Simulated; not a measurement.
**Profile along the Pt–Pt line in hypothetical Pt (simple cubic)**

hypothetical Pt (simple cubic)

```xyz
1
Lattice="2.5872 0.0000 0.0000 0.0000 2.5872 0.0000 0.0000 0.0000 2.5872" Properties=species:S:1:pos:R:3 pbc="T T T"
Pt     0.0000     0.0000     0.0000
```

Fields along a shortest Pt–Pt line of a {100} plane (2.59 Å), from Pt to Pt, interpolated on the slice's grid (step about 0.1 Å). These are PBEsol (plane waves to 420 eV, PAW, scalar-relativistic) values and carry that method's errors. k mesh 18×18×18. Inside the PAW spheres the values are not all-electron values, and peaks at nuclei hang on which shells count as valence. Pt is run without spin polarisation. Pt was placed on the given prototype; in this space group it isn't among the measured cells at hand, so it is a hypothetical phase, unless it forms under other conditions; the measured ambient cells at hand have space group No. 225. Pt was relaxed with its symmetry unable to fall. Spin-orbit coupling is left out, though Pt is heavy.

```json
[
 {"distance from Pt (Å)": "0.00", "valence electron density (e/Å³)": "12.07", "electron localisation function": "x"},
 {"distance from Pt (Å)": "0.26", "valence electron density (e/Å³)": "10.59", "electron localisation function": "x"},
 {"distance from Pt (Å)": "0.52", "valence electron density (e/Å³)": "6.39", "electron localisation function": "0.62"},
 {"distance from Pt (Å)": "0.78", "valence electron density (e/Å³)": "2.35", "electron localisation function": "0.43"},
 {"distance from Pt (Å)": "1.04", "valence electron density (e/Å³)": "0.76", "electron localisation function": "0.29"},
 {"distance from Pt (Å)": "1.29", "valence electron density (e/Å³)": "0.52", "electron localisation function": "0.32"},
 {"distance from Pt (Å)": "1.55", "valence electron density (e/Å³)": "0.76", "electron localisation function": "0.29"},
 {"distance from Pt (Å)": "1.81", "valence electron density (e/Å³)": "2.35", "electron localisation function": "0.43"},
 {"distance from Pt (Å)": "2.07", "valence electron density (e/Å³)": "6.39", "electron localisation function": "0.62"},
 {"distance from Pt (Å)": "2.33", "valence electron density (e/Å³)": "10.59", "electron localisation function": "x"},
 {"distance from Pt (Å)": "2.59", "valence electron density (e/Å³)": "12.07", "electron localisation function": "x"}
]
```

x: too close to a nucleus for the ELF to mean much.

Density on the Pt–Pt line (2.59 Å) at its midpoint: 0.52 e/Å³. ELF at that point: 0.32.
